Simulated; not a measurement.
AlRh:
```
AlRh
1.0
    2.94834     0.00000     0.00000
    0.00000     2.94834     0.00000
    0.00000     0.00000     2.94834
Al Rh
1 1
Direct
  0.00000   0.00000   0.00000
  0.50000   0.50000   0.50000
```

Relaxed with LDA.

Question: Decompose the optical modes at the zone centre into irreducible representations, and say which are infrared and Raman allowed.

Answer: Point group m-3m: Γ_opt = T1u. Infrared: T1u. Raman: none.

Question: Assign frequencies (DFPT, LDA in a plane-wave PAW code).

Answer: T1u 293 cm⁻¹.

Space group Pm-3m (CsCl type). The first step of the workflow began from a Materials Project structure, measured or hypothetical; the Crystallography Open Database copy checked does not list it. Whether it is the stable phase at ambient conditions was not checked. The cell was relaxed with LDA under the symmetry of its start; its stability against distortions is not shown here. The run is not spin-polarised. As this level gives no gap, phonon frequencies hold no LO–TO term and depend on the k-mesh and smearing (Fermi–Dirac, 0.1 eV here).

Potentials: the earlier of the program's two PAW sets. The files were generated under PBE; for other functionals the program regenerates the frozen cores, and for LDA and PBEsol the local potential too.
